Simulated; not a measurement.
A starting guess for Ge$_{2}$Mo:

```
CELL_PARAMETERS angstrom
     -3.35180     3.35180     2.69698
      3.35180    -3.35180     2.69698
      3.35180     3.35180    -2.69698
ATOMIC_POSITIONS crystal
  Ge 0.65800 0.15800 0.81600
  Ge 0.84200 0.65800 0.50000
  Ge 0.15800 0.34200 0.50000
  Ge 0.34200 0.84200 0.18400
  Mo 0.25000 0.25000 0.00000
  Mo 0.75000 0.75000 0.00000
```

Q: What pressure and largest force component does PBE in a plane-wave PAW code find here?

A: -15.8 GPa and 0.26 eV/Å.

Q: Cell and atoms are relaxed under the start's symmetry. What changes?

A: The volume shrinks by 16.5 % and the energy changes by -231 meV/atom; space group I4/mcm. Structure at the end of this first relaxation, on a coarse k-mesh:
```
CELL_PARAMETERS angstrom
     -3.10660     3.10660     2.62150
      3.10660    -3.10660     2.62150
      3.10660     3.10660    -2.62150
ATOMIC_POSITIONS crystal
  Ge 0.64597 0.14597 0.79193
  Ge 0.85403 0.64597 0.50000
  Ge 0.14597 0.35403 0.50000
  Ge 0.35403 0.85403 0.20807
  Mo 0.25000 0.25000 0.00000
  Mo 0.75000 0.75000 0.00000
```

The cell is a constructed one: a structure type filled with these elements; neither database checked (COD, Materials Project) lists it. COD files the formula under space group No. 62, so this cell is another polymorph or a model. Whether it is the stable phase at ambient conditions was not checked. The cell was relaxed with PBE under the symmetry of its start; its stability against distortions is not shown here. No spin polarisation was allowed.

Potentials: the later of the program's two PAW sets.
